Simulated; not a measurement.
Li$_{2}$O$_{2}$:
```
CELL_PARAMETERS angstrom
      3.12275     0.00000     0.00000
     -1.56138     2.70438     0.00000
      0.00000     0.00000     7.56491
ATOMIC_POSITIONS crystal
  Li 0.00000 0.00000 0.00000
  Li 0.00000 0.00000 0.50000
  Li 0.33333 0.66667 0.25000
  Li 0.66667 0.33333 0.75000
  O  0.33333 0.66667 0.64933
  O  0.66667 0.33333 0.35067
  O  0.66667 0.33333 0.14933
  O  0.33333 0.66667 0.85067
```

Cartesian axes are those of the cell as given.

Question: Give the high-frequency dielectric tensor and the Born effective charge tensors of the independent atoms from DFPT, DFT-PBEsol with PAW potentials.

Answer: 
ε∞:
```
2.78  0.00  0.00
0.00  2.78  0.00
0.00  0.00  3.93
```
Z* of atom 1 (Li), rows: field, columns: displacement, in e:
```
1.07  0.00  0.00
0.00  1.07  0.00
0.00  0.00  1.25
```
Z* of atom 3 (Li), rows: field, columns: displacement, in e:
```
1.05  0.00  0.00
0.00  1.05  0.00
0.00  0.00  0.69
```
Z* of atom 5 (O), rows: field, columns: displacement, in e:
```
-1.06   0.00   0.00
 0.00  -1.06   0.00
 0.00   0.00  -0.97
```

Space group P6_3/mmc. The workflow started from a Materials Project entry (that database holds measured and hypothetical structures alike); the Crystallography Open Database files this formula in space group No. 194, but the cells were not matched. Whether it is the stable phase at ambient conditions was not checked. The PBEsol relaxation kept the symmetry of its start; its stability against distortions is not shown here.

Potentials: the later of the program's two PAW sets.
